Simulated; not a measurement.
Input:

Input:
```yaml
crystal:
  lattice:
    - [8.100263321, 0.0, 0.0]
    - [-4.0501316605, 7.0150338133, 0.0]
    - [0.0, 0.0, 5.7470054562]
  atoms:
    - { symbol: Zr, position: [0.3333333333, 0.6666666667, 0.5] }
    - { symbol: Zr, position: [0.6666666667, 0.3333333333, 0.5] }
    - { symbol: Zr, position: [0.6666666667, 0.3333333333, 0.0] }
    - { symbol: Zr, position: [0.3333333333, 0.6666666667, 0.0] }
    - { symbol: Zr, position: [0.7571248684, 0.0, 0.25] }
    - { symbol: Zr, position: [0.2428751316, 0.0, 0.75] }
    - { symbol: Zr, position: [0.7571248684, 0.7571248684, 0.75] }
    - { symbol: Zr, position: [0.2428751316, 0.2428751316, 0.25] }
    - { symbol: Zr, position: [0.0, 0.7571248684, 0.25] }
    - { symbol: Zr, position: [0.0, 0.2428751316, 0.75] }
    - { symbol: Ga, position: [0.3918974567, 0.0, 0.25] }
    - { symbol: Ga, position: [0.6081025433, 0.0, 0.75] }
    - { symbol: Ga, position: [0.3918974567, 0.3918974567, 0.75] }
    - { symbol: Ga, position: [0.6081025433, 0.6081025433, 0.25] }
    - { symbol: Ga, position: [0.0, 0.3918974567, 0.25] }
    - { symbol: Ga, position: [0.0, 0.6081025433, 0.75] }
kpoints:
  mp_grid: { grid: [6, 6, 7] }
hamiltonian:
  xc: r2scan
  pseudopotentials: { paw: { folder: ./paw }, kind: paw }
scf:
  occupations: { method: gaussian, width: 0.1 }
relax:
  f_tol: 0.01
  max_steps: 60
  cell: { stress_tol: 0.008 }
output: { eigenvalues: true }
```

Output (shortened):

```
Pseudopotential: Zr, paw, valence charge 12
Pseudopotential: Ga, paw, valence charge 13
Functional definition: r2SCAN
Crystal: 16 atoms, lattice volume = 326.566 Å³
Basis set: ecut = 500 eV, 8283 PW (Γ), exchange–correlation on 240×240×180 points (64 copies of the dense FFT grid, shifted against one another)
Bands: 119, of which v1, the nominal top of the filled ones, is band 99 counted from 1 (98 counted from 0)
Symmetry: 24 space group operations
Space group: P63/mcm (ITA 193), of the structure as read, at distance tolerance 6.9e-5 Å
k-points: 28 of 252
SCF 1 converged in 10 iterations: F = -64701.569315 eV  dr2 = 2.17e-8
relax step   1: F+E_penalty+E_count = -64701.56931471 eV  Δ(F+E_penalty+E_count) = +0.000e0 eV  max|allowed force component| = 8.915e-3 eV/Å  Δτ_max = 0.0000 Å  P = -0.031 GPa  Ω = 326.566 Å³  (10 SCF iters, dr2 threshold 1.00e-7 eV, accepted)
Crystal: 16 atoms, lattice volume = 326.087 Å³
SCF 2 converged in 7 iterations: F = -64701.570154 eV  dr2 = 3.61e-8
relax step   2: F+E_penalty+E_count = -64701.57015429 eV  Δ(F+E_penalty+E_count) = -8.396e-4 eV  max|allowed force component| = 4.869e-3 eV/Å  Δτ_max = 0.0025 Å  P = +0.063 GPa  Ω = 326.087 Å³  energy of the carried Pulay correction = +2.677e-4 eV  (7 SCF …
Crystal: 16 atoms, lattice volume = 326.462 Å³
SCF 3 converged in 6 iterations: F = -64701.570136 eV  dr2 = 3.42e-8
relax step   3: F+E_penalty+E_count = -64701.57013645 eV  Δ(F+E_penalty+E_count) = +1.784e-5 eV  max|allowed force component| = 1.815e-3 eV/Å  Δτ_max = 0.0007 Å  P = -0.042 GPa  Ω = 326.462 Å³  energy of the carried Pulay correction = +6.086e-5 eV  (6 SCF …
Crystal: 16 atoms, lattice volume = 326.308 Å³
SCF 4 converged in 5 iterations: F = -64701.570236 eV  dr2 = 3.42e-9
relax step   4: F+E_penalty+E_count = -64701.57023559 eV  Δ(F+E_penalty+E_count) = -9.914e-5 eV  max|allowed force component| = 3.570e-4 eV/Å  Δτ_max = 0.0005 Å  P = +0.015 GPa  Ω = 326.308 Å³  energy of the carried Pulay correction = +1.447e-4 eV  (5 SCF …
Crystal: 16 atoms, lattice volume = 326.346 Å³
SCF 5 converged in 5 iterations: F = -64701.570218 eV  dr2 = 6.62e-10
relax step   5: F+E_penalty+E_count = -64701.57021844 eV  Δ(F+E_penalty+E_count) = +1.715e-5 eV  max|allowed force component| = 3.154e-4 eV/Å  Δτ_max = 0.0001 Å  P = -0.001 GPa  Ω = 326.346 Å³  energy of the carried Pulay correction = +1.241e-4 eV  (5 SCF …
Crystal: 16 atoms, lattice volume = 326.346 Å³
SCF 6 converged in 6 iterations: F = -64701.570073 eV  dr2 = 1.94e-12
relax step   6: F+E_penalty+E_count = -64701.57007288 eV  Δ(F+E_penalty+E_count) = +1.456e-4 eV  max|allowed force component| = 3.100e-4 eV/Å  Δτ_max = 0.0000 Å  P = -0.001 GPa  Ω = 326.346 Å³  stress off target by 1.75e-3 GPa  SCF on the basis re-selected at …
SCF converged after 6 iterations
Stability not checked: this state was not tested for a lower state beside it, because too few of the mixer's solves of this state at the end of the SCF gave a …
Free energy (F): -64701.570073 eV
Harris-Foulkes:  -64701.570073 eV  (|F-HF|=1.46e-11)
Internal energy: -64701.485381 eV  (E = F + TS)
E sigma→0 (E₀):  -64701.527727 eV
Entropy (-TS):   -0.084692 eV (-5.293 meV/atom)
Fermi energy:    12.862683 eV
--- Per-component energies (eV) ---
  E_band       = -1104.824956
  E_kinetic    = 3822.336115
  E_local      = -13920.537886  (includes V_loc(G=0)·N_el)
  E_nonlocal   = 184.349775
  E_hartree    = 7249.438458
  E_xc         = -1835.221385
  E_vxc        = -2370.509303  (∫ρ·V_xc dr)
  E_paw        = -41832.062697  (= ΣΔE_a)
  E_vpaw       = -3457.806119  (= ΣTr[D̂ρ^β])
  E_aug_tail   = 0.000104  (compensation charges beyond the density's cutoff)
  E_vtau       = 138.465352  (kinetic-family band-sum trace: ∫τ·v_τ [+ j·A + Jᵃ·Aᵃ] dr)
  E_ewald      = -18364.222056
  E_core_change = -5.565810  (= ΣΔE_core)
  E_smearing   = -0.084692  (= −TS)
  E_closure    =  0.000000  (closes the sum)
  Σ components = -64701.570073   (vs F -64701.570073, Δ=0.00e0)
--- Forces (eV/Å), atoms counted from 1 ---
  atom   1  Zr     0.00000000     0.00000000     0.00000000
  atom   2  Zr     0.00000000     0.00000000     0.00000000
  atom   3  Zr     0.00000000     0.00000000     0.00000000
  atom   4  Zr     0.00000000     0.00000000     0.00000000
  atom   5  Zr     0.00015835     0.00000000     0.00000000
  atom   6  Zr    -0.00015835     0.00000000     0.00000000
  atom   7  Zr     0.00007917     0.00013713     0.00000000
  atom   8  Zr    -0.00007917    -0.00013713     0.00000000
  atom   9  Zr    -0.00007917     0.00013713     0.00000000
  atom  10  Zr     0.00007917    -0.00013713     0.00000000
  atom  11  Ga    -0.00031002     0.00000000     0.00000000
  atom  12  Ga     0.00031002     0.00000000     0.00000000
  atom  13  Ga    -0.00015501    -0.00026849     0.00000000
  atom  14  Ga     0.00015501     0.00026849     0.00000000
  atom  15  Ga     0.00015501    -0.00026849     0.00000000
  atom  16  Ga    -0.00015501     0.00026849     0.00000000
  max |Σ_I F_I| component: 6.61e-18 eV/Å
--- Stress (GPa, compression-positive) ---
       -0.000873       0.000000       0.000000
        0.000000      -0.000873       0.000000
        0.000000       0.000000      -0.001754
  P = ⅓ Tr σ = -0.0012 GPa (-0.012 kbar)
--- Band table (eV; the first three rows and the last of 28) ---
  k-point 0: bands = ["-37.5603", "-37.5315", "-37.5315", "-37.5220", "-37.5137", "-37.5137", "-37.2450", "-37.2435", "-37.0705", "-37.0702", "-15.2685", "-15.2583", "-15.0104", "-14.9869", "-14.9452", "-14.9452", "-14.9159", "-14.9159", "-14.8893", …
  k-point 1: bands = ["-37.5584", "-37.5306", "-37.5306", "-37.5239", "-37.5145", "-37.5145", "-37.2365", "-37.2351", "-37.0793", "-37.0790", "-15.2104", "-15.1973", "-14.9995", "-14.9864", "-14.9741", "-14.9741", "-14.8906", "-14.8906", "-14.8837", …
  k-point 2: bands = ["-37.5530", "-37.5291", "-37.5282", "-37.5282", "-37.5170", "-37.5170", "-37.2127", "-37.2116", "-37.1038", "-37.1037", "-15.0694", "-15.0275", "-14.9955", "-14.9955", "-14.9858", "-14.9547", "-14.9346", "-14.9346", "-14.8577", …
  k-point 27: bands = ["-37.5441", "-37.5360", "-37.5252", "-37.5252", "-37.5210", "-37.5210", "-37.1776", "-37.1776", "-37.1389", "-37.1389", "-15.0007", "-14.9878", "-14.9662", "-14.9662", "-14.9523", "-14.9523", "-14.8769", "-14.8208", "-14.8179", …
--- Relaxed structure (5 steps of the walk, 5 accepted, 1 SCFs on fresh bases) ---
  F+E_penalty+E_count = -64701.57007288 eV   max|allowed force component| = 3.100e-4 eV/Å   (the final SCF, on the basis selected at the relaxed cell)
  cell:  # Å, volume = 326.3458 Å³
    - [8.1071467157106, 0.0, 0.0]
    - [-4.0535733578553, 7.0209950080129575, 0.0]
    - [0.0, 0.0, 5.733388228317041]
  atoms:
    - { symbol: Zr, position: [0.33333333333333326, 0.6666666666666666, 0.49999999999999994] }
    - { symbol: Zr, position: [0.6666666666666666, 0.33333333333333326, 0.49999999999999994] }
    - { symbol: Zr, position: [0.6666666666666666, 0.33333333333333326, 0.0] }
    - { symbol: Zr, position: [0.33333333333333326, 0.6666666666666666, 0.0] }
    - { symbol: Zr, position: [0.757132864865247, 0.0, 0.24999999999999997] }
    - { symbol: Zr, position: [0.24286713513475283, 0.0, 0.7499999999999999] }
    - { symbol: Zr, position: [0.757132864865247, 0.757132864865247, 0.7499999999999999] }
    - { symbol: Zr, position: [0.24286713513475283, 0.24286713513475283, 0.24999999999999997] }
    - { symbol: Zr, position: [0.0, 0.757132864865247, 0.24999999999999997] }
    - { symbol: Zr, position: [0.0, 0.24286713513475283, 0.7499999999999999] }
    - { symbol: Ga, position: [0.39157720477241187, 0.0, 0.24999999999999997] }
    - { symbol: Ga, position: [0.6084227952275879, 0.0, 0.7499999999999999] }
    - { symbol: Ga, position: [0.3915772047724119, 0.391577204772412, 0.7499999999999999] }
    - { symbol: Ga, position: [0.6084227952275879, 0.6084227952275879, 0.24999999999999997] }
    - { symbol: Ga, position: [5.551115123125783e-17, 0.391577204772412, 0.24999999999999997] }
    - { symbol: Ga, position: [0.0, 0.6084227952275879, 0.7499999999999999] }
```

Cost: roughly 19 core-minutes on shared cores.

Space group P6_3/mcm. The first step of the workflow began from a Materials Project structure, measured or hypothetical; the Crystallography Open Database copy checked does not list it. Its standing as an ambient phase is unchecked. The r²SCAN relaxation kept the symmetry of its start; whether a distortion lowers the energy is not shown. No spin polarisation was allowed. Spin–orbit coupling is left out wherever it is not named.

Potentials: the earlier of the program's two PAW sets. The files were generated under PBE; for other functionals the program regenerates the frozen cores, and for LDA and PBEsol the local potential too.

The program is a plane-wave DFT code.
